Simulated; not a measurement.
Values for one crystal, relaxed and computed with an electronic-structure code at the PBE level (PAW); other levels are named.

| Quantity | Result |
|---|---|
| Volume per atom | 10.17 Å³ |
| Electronic character | metallic (no gap) |
| Pressure derivative B′ | 4.0 |
| Formation energy from the elements (no fitted shifts) | -0.83 eV/atom |
| Density of states at the Fermi level | 0.14 states/eV per atom (mean over ±0.08 eV) |
| Bulk modulus (Birch–Murnaghan fit) | 250 GPa |

**Question.** Which of these materials gives this?
A. TiC, rock salt
B. TiTe2, CdI2 type
C. HfGe, CsCl type
D. TiSe2, CdI2 type

**Answer.** A, TiC, rock salt

Space group Fm-3m (rock salt). The cell was relaxed with PBE under the symmetry of its start. The run is not spin-polarised. The references are the lowest solids computed at this level, not always the standard phases.

Potentials: the later of the program's two PAW sets.
